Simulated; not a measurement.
Given:

SnMo$_{2}$N:
```cif
data_Mo4N2Sn2
_chemical_formula_sum 'Sn2 Mo4 N2'
_space_group_name_H-M_alt 'P 1'
_space_group_IT_number 1
_cell_length_a 3.21783
_cell_length_b 3.21783
_cell_length_c 12.92241
_cell_angle_alpha 90.000
_cell_angle_beta 90.000
_cell_angle_gamma 120.000
loop_
_space_group_symop_operation_xyz
  'x, y, z'
loop_
_atom_site_label
_atom_site_type_symbol
_atom_site_fract_x
_atom_site_fract_y
_atom_site_fract_z
_atom_site_occupancy
Sn1 Sn 0.33333 0.66667 0.75000 1
Sn2 Sn 0.66667 0.33333 0.25000 1
Mo1 Mo 0.33333 0.66667 0.07650 1
Mo2 Mo 0.66667 0.33333 0.57650 1
Mo3 Mo 0.66667 0.33333 0.92350 1
Mo4 Mo 0.33333 0.66667 0.42350 1
N1 N 0.00000 0.00000 0.00000 1
N2 N 0.00000 0.00000 0.50000 1
```

This is the PBEsol-relaxed structure.

Task: All from plane-wave PAW PBEsol, unless another level is named. Give the electronic character.

Result: metallic (no gap).

Task: Next, the formation energy from the elements (no fitted shifts)?

Result: -0.14 eV/atom.

Task: Give the density of states at the Fermi level.

Result: 0.71 states/eV per atom (mean over ±0.08 eV).

Space group P6_3/mmc. The start of the workflow was typed in or built on a structure type; neither database checked (COD, Materials Project) lists it. Whether it is the stable phase at ambient conditions was not checked. The cell was relaxed with PBEsol under the symmetry of its start; its stability against distortions is not shown here. The workflow began spin-polarised and lost its moments. The references are the lowest solids computed at this level, not always the standard phases (solids in place of the gases). Scalar-relativistic: spin–orbit coupling is off unless named, which matters more the heavier the elements.

Potentials: the earlier of the program's two PAW sets. The files were generated under PBE; for other functionals the program regenerates the frozen cores, and for LDA and PBEsol the local potential too.
